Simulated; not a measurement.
**How far is this AlNi4 from the hull?**

All numbers below come from DFT PBE, scalar-relativistic, plane waves, PAW. Settings: cutoff 420 eV, Γ-centred meshes spaced at most about 0.3 Å⁻¹, and about 0.25 Å⁻¹ or finer for metals (2π included), Gaussian smearing. Spin is collinear.

The zero of energy is the elements' standard structures at the same level; no fitted shifts are applied.

These are static total energies at zero pressure. Another magnetic order may lie lower.

The competitors are the elements and 7 reference phases of this chemical system (from databases or known types: Al3Ni, Al3Ni2, Al3Ni5, Al4Ni3, AlNi, AlNi2, AlNi3), relaxed at the same level; other known phases may be missing.

The candidate was reached from: Al and Ni ordered on hcp sites.

```yaml
crystal:
  lattice:
    - [2.59621, 0.00000, 0.00000]
    - [-1.29810, 2.24838, 0.00000]
    - [0.00000, 0.00000, 19.74426]
  atoms:
    - { symbol: Al, position: [0.66667, 0.33333, 0.80012] }
    - { symbol: Al, position: [0.66667, 0.33333, 0.19988] }
    - { symbol: Ni, position: [0.33333, 0.66667, 0.70212] }
    - { symbol: Ni, position: [0.33333, 0.66667, 0.89789] }
    - { symbol: Ni, position: [0.33333, 0.66667, 0.10211] }
    - { symbol: Ni, position: [0.33333, 0.66667, 0.29788] }
    - { symbol: Ni, position: [0.33333, 0.66667, 0.50000] }
    - { symbol: Ni, position: [0.66667, 0.33333, 0.00000] }
    - { symbol: Ni, position: [0.66667, 0.33333, 0.40002] }
    - { symbol: Ni, position: [0.66667, 0.33333, 0.59998] }
```

Task: Where does it stand against these competitors?

Result: Not stable. Its formation energy is -0.108 eV/atom. The lowest competing mixture at this composition is this:

```json
{"phase": "Ni", "space group": "-", "source": "element", "share of atoms": "0.2000", "ΔE_f (eV/atom)": "-0.0004"}
{"phase": "AlNi3", "space group": "Pm-3m (No. 221)", "source": "Materials Project", "share of atoms": "0.8000", "ΔE_f (eV/atom)": "-0.431"}
```

The lowest database cell of Ni (-0.0004) lies slightly below the reference, hence the non-zero entry.

The mixture lies at -0.345 eV/atom, and the candidate lies 0.24 eV/atom above it. The candidate matches no cell in the subsets of the Crystallography Open Database and the Materials Project at hand. The margin is far too high for a likely synthesis. It carries parallel moments up to 0.6 μB.
